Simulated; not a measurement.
CuNi3N:
```cif
data_CuNNi3
_chemical_formula_sum 'Cu1 Ni3 N1'
_space_group_name_H-M_alt 'P 1'
_space_group_IT_number 1
_cell_length_a 3.70194
_cell_length_b 3.70194
_cell_length_c 3.70194
_cell_angle_alpha 90.000
_cell_angle_beta 90.000
_cell_angle_gamma 90.000
loop_
_space_group_symop_operation_xyz
  'x, y, z'
loop_
_atom_site_label
_atom_site_type_symbol
_atom_site_fract_x
_atom_site_fract_y
_atom_site_fract_z
_atom_site_occupancy
Cu1 Cu 0.00000 0.00000 0.00000 1
Ni1 Ni 0.00000 0.50000 0.50000 1
Ni2 Ni 0.50000 0.00000 0.50000 1
Ni3 Ni 0.50000 0.50000 0.00000 1
N1 N 0.50000 0.50000 0.50000 1
```
The run started spin-polarised and ended ferromagnetic, with 1.05 μB per cell.

Relaxed with r²SCAN.

Problem. Which orbitals make up the states near the Fermi level in r²SCAN in a plane-wave PAW code?

Solution. Within 0.5 eV of the Fermi level: Ni 3d 78 %, N 2p 10 %. Projections are on Löwdin-orthogonalised atomic valence shells; empty p or d shells of many metals are not among them.

Problem. Tabulate the density of states.

Solution. States/eV per cell of 5 atoms, in 0.25 eV bins, energy from the Fermi level.

| E (eV) | total | Ni 3d | Cu 3d | N 2p |
|---|---|---|---|---|
| -7.85 | 2.03 | 0.48 | 0.02 | 1.10 |
| -7.60 | 1.87 | 0.43 | 0.02 | 1.01 |
| -7.35 | 2.04 | 0.46 | 0.02 | 0.99 |
| -7.10 | 1.54 | 0.41 | 0.02 | 0.88 |
| -6.85 | 1.70 | 0.47 | 0.02 | 1.03 |
| -6.60 | 2.10 | 0.59 | 0.03 | 1.31 |
| -6.35 | 2.24 | 0.58 | 0.04 | 1.44 |
| -6.10 | 1.44 | 0.33 | 0.04 | 0.95 |
| -5.85 | 0.98 | 0.25 | 0.02 | 0.57 |
| -5.60 | 1.36 | 0.45 | 0.03 | 0.54 |
| -5.35 | 0.98 | 0.42 | 0.02 | 0.14 |
| -5.10 | 1.15 | 0.52 | 0.04 | 0.06 |
| -4.85 | 1.40 | 0.62 | 0.06 | 0.04 |
| -4.60 | 1.29 | 0.56 | 0.05 | 0.01 |
| -4.35 | 1.72 | 0.90 | 0.06 | 0.00 |
| -4.10 | 1.58 | 0.93 | 0.33 | 0.01 |
| -3.85 | 3.86 | 2.32 | 1.00 | 0.03 |
| -3.60 | 6.60 | 4.02 | 1.83 | 0.07 |
| -3.35 | 10.18 | 6.01 | 3.24 | 0.13 |
| -3.10 | 9.20 | 5.71 | 2.85 | 0.11 |
| -2.85 | 9.12 | 4.93 | 3.63 | 0.06 |
| -2.60 | 8.34 | 4.38 | 3.50 | 0.02 |
| -2.35 | 8.50 | 4.84 | 3.30 | 0.02 |
| -2.10 | 10.35 | 5.81 | 4.11 | 0.03 |
| -1.85 | 9.39 | 6.13 | 2.83 | 0.03 |
| -1.60 | 11.58 | 7.99 | 3.17 | 0.09 |
| -1.35 | 12.14 | 8.68 | 3.06 | 0.11 |
| -1.10 | 11.00 | 8.51 | 2.15 | 0.10 |
| -0.85 | 11.35 | 9.20 | 1.76 | 0.21 |
| -0.60 | 11.16 | 8.97 | 1.67 | 0.28 |
| -0.35 | 6.36 | 5.31 | 0.26 | 0.36 |
| -0.10 | 3.44 | 2.63 | 0.09 | 0.47 |
| 0.15 | 3.60 | 2.68 | 0.06 | 0.47 |
| 0.40 | 1.85 | 1.22 | 0.06 | 0.35 |
| 0.65 | 1.35 | 0.78 | 0.06 | 0.26 |
| 0.90 | 1.00 | 0.54 | 0.04 | 0.17 |
| 1.15 | 0.63 | 0.31 | 0.03 | 0.10 |
| 1.40 | 0.60 | 0.26 | 0.02 | 0.09 |
| 1.65 | 0.70 | 0.29 | 0.02 | 0.10 |
| 1.90 | 0.71 | 0.26 | 0.02 | 0.10 |
| 2.15 | 0.93 | 0.34 | 0.02 | 0.13 |
| 2.40 | 1.64 | 0.63 | 0.02 | 0.26 |
| 2.65 | 2.53 | 0.96 | 0.02 | 0.43 |
| 2.90 | 1.77 | 0.63 | 0.01 | 0.33 |
| 3.15 | 1.48 | 0.42 | 0.01 | 0.28 |
| 3.40 | 1.87 | 0.48 | 0.01 | 0.30 |
| 3.65 | 2.32 | 0.55 | 0.01 | 0.35 |
| 3.90 | 1.83 | 0.41 | 0.01 | 0.31 |
| 4.15 | 1.36 | 0.26 | 0.01 | 0.24 |
| 4.40 | 1.49 | 0.25 | 0.01 | 0.26 |
| 4.65 | 1.55 | 0.24 | 0.01 | 0.27 |

Space group Pm-3m (anti-perovskite). The first step of the workflow began from a Materials Project structure, measured or hypothetical; the Crystallography Open Database copy checked does not list it. Its standing as an ambient phase is unchecked. Symmetry was held in the r²SCAN relaxation; whether a distortion lowers the energy is not shown. Magnetic state: ferromagnetic, the only order run, not a proven ground state. Other orbital occupations within this spin state were not tried. No Hubbard U is applied. For itinerant 3d metals, meta-GGAs of the SCAN family and hybrids are commonly reported to give too large moments.

Potentials: the earlier of the program's two PAW sets. The files were generated under PBE; for other functionals the program regenerates the frozen cores, and for LDA and PBEsol the local potential too.
